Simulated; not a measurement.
The relaxed structure here is a generated cell of Cu: the first start was made by placing the elements on the sites of a structure type, and the end was not matched to a known phase here, so it may be hypothetical. Known forms of Cu include space group No. 225.

One stationary structure of Cu. Space group P6₃/mmc (No. 194), AFLOW prototype A_hP4_194_ac (A3', as in La). Calculation: r2SCAN (plane waves to 500 eV, PAW, scalar-relativistic).

```cif
data_Cu4
_chemical_formula_sum 'Cu4'
_space_group_name_H-M_alt 'P 1'
_space_group_IT_number 1
_cell_length_a 2.52423
_cell_length_b 2.52423
_cell_length_c 8.29372
_cell_angle_alpha 90.000
_cell_angle_beta 90.000
_cell_angle_gamma 120.000
loop_
_space_group_symop_operation_xyz
  'x, y, z'
loop_
_atom_site_label
_atom_site_type_symbol
_atom_site_fract_x
_atom_site_fract_y
_atom_site_fract_z
_atom_site_occupancy
Cu1 Cu 0.00000 0.00000 0.00000 1
Cu2 Cu 0.00000 0.00000 0.50000 1
Cu3 Cu 0.33333 0.66667 0.25000 1
Cu4 Cu 0.66667 0.33333 0.75000 1
```

```yaml
volume_per_atom: 11.44 Å³
band_gap: no gap (metallic)
Density of states at the Fermi level: about 0.32 states/eV/atom (0.05 eV Fermi–Dirac broadening, 21×21×6 k-mesh)
shortest_distances: Cu–Cu 2.52 Å
k-mesh: 21×21×6
```

Band energies at high-symmetry points (eV from the Fermi level; labels of this space group; no spin-orbit coupling), from −5 eV up to 3.7 eV:

| point | energies |
|---|---|
| Γ | -3.53 -3.53 -3.27 -3.27 -3.26 -3.25 -3.25 -3.07 -3.07 -3.04 -3.04 -2.53 -2.53 -2.26 -2.26 -2.10 -2.10 -1.80 -1.80 -1.26 |
| M | -4.96 -4.78 -4.43 -4.34 -4.14 -3.58 -3.35 -3.26 -2.96 -2.57 -2.55 -1.78 -1.74 -1.73 -1.69 -1.64 -1.64 -1.62 -0.74 0.35 1.01 1.63 |
| K | -4.36 -4.33 -4.33 -4.28 -4.28 -4.20 -4.10 -4.10 -3.56 -3.51 -3.51 -3.41 -2.70 -2.70 -2.26 -2.26 -1.96 -1.89 -1.89 -1.82 3.39 3.39 3.69 |
| A | -3.37 -3.37 -3.21 -3.21 -3.21 -3.21 -3.13 -3.13 -3.13 -3.13 -2.87 -2.87 -2.40 -2.40 -2.40 -2.40 -1.92 -1.92 -1.92 -1.92 |
| L | -4.58 -4.58 -3.61 -3.61 -3.07 -3.07 -2.68 -2.68 -2.43 -2.43 -2.00 -2.00 -1.73 -1.73 -1.65 -1.65 0.00 0.00 1.41 1.41 |
| H | -4.38 -4.38 -4.28 -4.28 -4.22 -4.22 -4.11 -4.11 -3.50 -3.50 -3.48 -3.48 -2.69 -2.69 -2.37 -2.37 -1.89 -1.89 -1.79 -1.79 3.53 3.53 |

No spin polarisation in the result.

The run could not lose the symmetry of its start; a randomly shaken copy of 8 atoms returns to this structure.

All atoms sit on sites fixed by symmetry, so only the cell could relax.
